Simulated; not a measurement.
The start is a database structure of AlFe (Materials Project). The cell and all atomic positions are relaxed at zero pressure with PBEsol (plane waves to 420 eV, PAW, scalar-relativistic). The first steps use a coarse 11×11×11 k-mesh.

Input geometry:
```
CELL_PARAMETERS angstrom
      2.84551     0.00000     0.00000
      0.00000     2.84551     0.00000
      0.00000     0.00000     2.84551
ATOMIC_POSITIONS crystal
  Al 0.00000 0.00000 0.00000
  Fe 0.50000 0.50000 0.50000
```
Spin-polarised start, with parallel moments on Fe.

| Quantity | Result |
|---|---|
| Outcome | The space group stays Pm-3m (No. 221) (the run could not lower it); the end is CsCl type, with 2 atoms in the primitive magnetic cell |
| Energy released | under 0.01 eV/atom |
| Band gap at the end | zero (metallic) |
| Optimiser moves | 2 |

Final values are on a 16×16×16 k-mesh of the relaxed cell. Spin state reached: ferromagnetic (net 0.34 μB/atom), from parallel starting moments; other spin orders were not run from this start.

The run could not lose the symmetry of its start.

All atoms sit on sites fixed by symmetry, so only the cell could relax.
